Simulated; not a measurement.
MoSe2:
```
MoSe2
1.0
    3.30775     0.00000     0.00000
   -1.65388     2.86460     0.00000
    0.00000     0.00000    13.16815
Mo Se
2 4
Direct
  0.33333   0.66667   0.25000
  0.66667   0.33333   0.75000
  0.33333   0.66667   0.62429
  0.66667   0.33333   0.12429
  0.66667   0.33333   0.37571
  0.33333   0.66667   0.87571
```

Relaxed with r²SCAN+D4.

Question: Give the Bader charges and basin volumes of the independent atoms, DFT-r²SCAN+D4 with PAW potentials.

Answer: 

```
atom  Bader charge (e)  Bader volume (Å³)
----  ----------------  -----------------
Mo1              +1.06               13.8
Se3              -0.53               24.3
```

Space group P6_3/mmc. The r²SCAN+D4 relaxation kept the symmetry of its start. No spin polarisation was allowed.

Potentials: the later of the program's two PAW sets.
